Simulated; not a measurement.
Mg (A15 (β-W type), Pm-3n) under volume change, DFT-PBEsol with PAW potentials, scaled uniformly.

| V (Å³/atom) | E − E(relaxed) (meV/atom) | P (GPa) |
|---|---|---|
| 20.950 | 23.9 | 3.99 |
| 21.640 | 10.1 | 2.46 |
| 22.331 | [?] | [?] |
| 23.021 | 0.0 | 0.00 |
| 23.712 | [?] | [?] |
| 24.403 | 8.3 | -1.83 |
| 25.093 | 17.8 | -2.56 |

### Question
Fill in the missing entries.

### Answer

- 22.331, E − E(relaxed) (meV/atom): 2.4
- 22.331, P (GPa): 1.14
- 23.712, E − E(relaxed) (meV/atom): 2.2
- 23.712, P (GPa): -0.98

### Question
What does a third-order Birch–Murnaghan fit give for V₀, B₀ and B′?

### Answer
V₀ = 23.02 Å³/atom, B₀ = 35.2 GPa, B′ = 3.9.

The start of the workflow was typed in or built on a structure type; neither database checked (COD, Materials Project) lists it. It is not the phase usual at ambient conditions (space group No. 194). Symmetry was held in the PBEsol relaxation; whether a distortion lowers the energy is not shown.

Potentials: the earlier of the program's two PAW sets. The files were generated under PBE; for other functionals the program regenerates the frozen cores, and for LDA and PBEsol the local potential too.
